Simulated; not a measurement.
With plane-wave PAW PBEsol, Ta2GeN in the hexagonal phase (P6_3/mmc; Ge on 2d, Ta on 4f, N on 2a) relaxes to a = 3.226 Å, c = 12.166 Å. Ge has 6 nearest neighbours from 2.68 Å (trigonal prismatic); N has 6 nearest neighbours from 2.17 Å (octahedral). Against the elements it lies at -0.66 eV/atom, with no fitted shifts.

Electronic character: metallic (no gap). Gap from PBEsol with spin–orbit coupling: none (metallic).

An equation-of-state fit gives a bulk modulus of 230 GPa. The relaxed-ion elastic constants in GPa are C11 = 286, C12 = 196, C13 = 198, C33 = 332, C44 = 166. The elastic constants imply a Debye temperature near 343 K.

The start of the workflow was typed in or built on a structure type; neither database checked (COD, Materials Project) lists it. Its standing as an ambient phase is unchecked. The PBEsol relaxation kept the symmetry of its start; whether a distortion lowers the energy is not shown. The run is not spin-polarised. As this level gives no gap, shear constants depend on the k-mesh and smearing (Fermi–Dirac, 0.1 eV here). The references are the lowest solids computed at this level, not always the standard phases (solids in place of the gases). Scalar-relativistic: spin–orbit coupling is off unless named, which matters more the heavier the elements.

Potentials: the earlier of the program's two PAW sets. The files were generated under PBE; for other functionals the program regenerates the frozen cores, and for LDA and PBEsol the local potential too.
